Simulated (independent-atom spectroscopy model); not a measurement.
## X-ray reflectivity of La₂O₃ / MgO

Model calculation of the specular X-ray reflectivity by Parratt recursion with Névot-Croce roughness and Henke factors; no beam divergence or background; θ is the grazing angle of incidence, not 2θ. Photon energy 6930.3 eV; layers from the top.

```tsv
layer	density (g/cm³)	thickness (nm)	roughness of its top (nm)
La₂O₃	6.23	3.7	0.89
MgO	3.58	substrate	0.25
```

(θ (°), log₁₀ R): (0.100, -0.04), (0.150, -0.07), (0.200, -0.10), (0.250, -0.14), (0.300, -0.21), (0.350, -0.83), (0.400, -1.15), (0.450, -1.36), (0.500, -1.53), (0.550, -1.68), (0.600, -1.83), (0.650, -1.96), (0.700, -2.10), (0.750, -2.23), (0.800, -2.37), (0.850, -2.51), (0.900, -2.66), (0.950, -2.81), (1.000, -2.97), (1.050, -3.14), (1.100, -3.32), (1.150, -3.52), (1.200, -3.73), (1.250, -3.97), (1.300, -4.24), (1.350, -4.57), (1.400, -4.98), (1.450, -5.58), (1.500, -6.71), (1.550, -6.10), (1.600, -5.55), (1.650, -5.28), (1.700, -5.13), (1.750, -5.04), (1.800, -4.99), (1.850, -4.97), (1.900, -4.97), (1.950, -4.99), (2.000, -5.02), (2.050, -5.06), (2.100, -5.12), (2.150, -5.18), (2.200, -5.24), (2.250, -5.31), (2.300, -5.39), (2.350, -5.46), (2.400, -5.54), (2.450, -5.61), (2.500, -5.68), (2.550, -5.75), (2.600, -5.81), (2.650, -5.86), (2.700, -5.91), (2.750, -5.96), (2.800, -6.00), (2.850, -6.04), (2.900, -6.08), (2.950, -6.11), (3.000, -6.15), (3.050, -6.19)

The reflectivity stays below one half from 0.35° on. Away from its ends the grid shows 1 minimum deeper than 0.02 in log₁₀ R, and log₁₀ R is -6.2 at 3.05°.
